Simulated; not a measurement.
# CsCl-type RaS

Level of theory: DFT, r²SCAN, scalar-relativistic, no spin polarisation; plane waves to 600 eV with PAW datasets, 6×6×6 k-mesh, Gaussian smearing of 0.05 eV; PAW files: the program's generated set soft_2.

```
CELL_PARAMETERS angstrom
3.94063 0.00000 0.00000
0.00000 3.94063 0.00000
0.00000 0.00000 3.94063
ATOMIC_POSITIONS crystal
Ra 0.00000 0.00000 0.00000
S 0.50000 0.50000 0.50000
```

This is a trial structure: the heavier alkaline earths' oxides and chalcogenides take the rock-salt structure.

The cell is relaxed to zero pressure at this level.

The cell has space group Pm-3m (read at 0.01 Å). In it the stress is -0.01, -0.01, -0.01, 0.00, 0.00, 0.00 GPa and the largest force component 0.000 eV/Å. Each change below starts from this cell, without further relaxation. Stress is in GPa, positive in compression, in the order xx, yy, zz, yz, xz, xy; energies are counted from the cell above.

Question: What happens when atom 1 (Ra) is moved by 0.05 Å along x?

Answer: The energy changes by 1.5 meV per cell, and the force on it along the shift is -0.060 eV/Å (−F/u = 1.20 eV/Å²). Stress: 0.01, 0.01, 0.01, 0.00, 0.00, 0.00.
```
atom  Fx (eV/Å)     Fy     Fz
 Ra1     -0.060  0.000  0.000
  S2      0.060  0.000  0.000
```
In a harmonic crystal the energy would rise by −½F·u = ½ × 1.20 × 0.05² eV = 1.5 meV, which matches.

Question: What stress follows from an engineering strain of 1 % in yy, atoms carried along?

Answer: -0.11, -1.15, -0.11, 0.00, 0.00, 0.00 GPa; the energy changes by 2.2 meV per cell. The gap on the mesh goes from 2.32 eV to 2.31 eV.
The change of the stress over the strain gives a clamped-atom stiffness of about 114 GPa for this component, a secant value that lies under the elastic constant in tension and over it in compression, by several per cent for each per cent of strain.
In a harmonic crystal the energy would rise by V(½Cε² − σ₀ε), with σ₀ the stress of the unstrained cell, = 2.2 meV, which matches.

Question: All atoms and the cell are disturbed at random:
```xyz
2
Lattice="4.0077 -0.0112 0.0138 -0.0112 3.8904 -0.0254 0.0138 -0.0254 3.8450" Properties=species:S:1:pos:R:3 pbc="T T T"
Ra   -0.1158   -0.0504   -0.1356
S     2.1209    1.9773    2.0523
```
Give the energy change, the stress and the forces.

Answer: 137.9 meV per cell; stress 0.39, 3.42, 4.33, 0.94, 1.44, 0.86 GPa. The gap on the mesh goes from 2.32 eV to 2.52 eV.
```
atom  Fx (eV/Å)      Fy      Fz
 Ra1      0.441   0.273   0.518
  S2     -0.441  -0.273  -0.519
```

Kohn–Sham gaps of semilocal functionals lie under measured ones, often by a third or more. No spin–orbit coupling, a notable omission for heavy elements.

Run times: 4 timed runs behind this (r2SCAN single point; inputs of 2 atoms) took 22 to 53 s of wall time each, on 2 threads (processor not recorded). The program was a development build.
